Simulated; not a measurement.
SnO$_{2}$:
```
SnO2
1.0
    3.55729     0.00000     0.00000
    0.00000     3.55729     0.00000
    0.00000     0.00000     5.40033
Sn O
2 4
Direct
  0.00000   0.00000   0.00000
  0.50000   0.50000   0.50000
  0.00000   0.50000   0.18210
  0.00000   0.50000   0.68210
  0.50000   0.00000   0.31790
  0.50000   0.00000   0.81790
```

Relaxed with PBEsol. Special points in fractions of this cell's reciprocal vectors: Γ (0.000, 0.000, 0.000); X (0.000, 0.500, 0.000); M (0.500, 0.500, 0.000); Z (0.000, 0.000, 0.500); R (0.000, 0.500, 0.500); A (0.500, 0.500, 0.500).

Problem. List the band energies nearest the valence-band maximum at these points for PBEsol with spin–orbit coupling (plane waves, PAW).

Solution. In eV from the valence-band maximum; about four levels below and three above (degenerate sets whole), none deeper than 8.9 eV; points with the same levels are listed once.

| k | below | above |
|---|---|---|
| Γ | -0.11 -0.11 -0.10 -0.10 | 0.94 0.94 4.07 4.07 |
| X | -0.48 -0.48 -0.48 -0.48 | 4.54 4.54 4.54 4.54 |
| M | 0.00 0.00 0.00 0.00 | 5.52 5.52 5.52 5.52 |
| Z | -0.06 -0.06 -0.06 -0.06 | 3.51 3.51 3.51 3.51 |
| R | -1.32 -1.32 -1.32 -1.32 | 4.83 4.83 4.83 4.83 |
| A | -0.35 -0.35 -0.35 -0.35 | 5.92 5.92 5.92 5.92 |

Space group P4_2/nmc. The cell is a constructed one: a structure type filled with these elements; neither database checked (COD, Materials Project) lists it. It is not the phase usual at ambient conditions (space group No. 136). The PBEsol relaxation kept the symmetry of its start. At this level the phase is dynamically unstable (imaginary phonons).

Potentials: the earlier of the program's two PAW sets. The files were generated under PBE; for other functionals the program regenerates the frozen cores, and for LDA and PBEsol the local potential too.
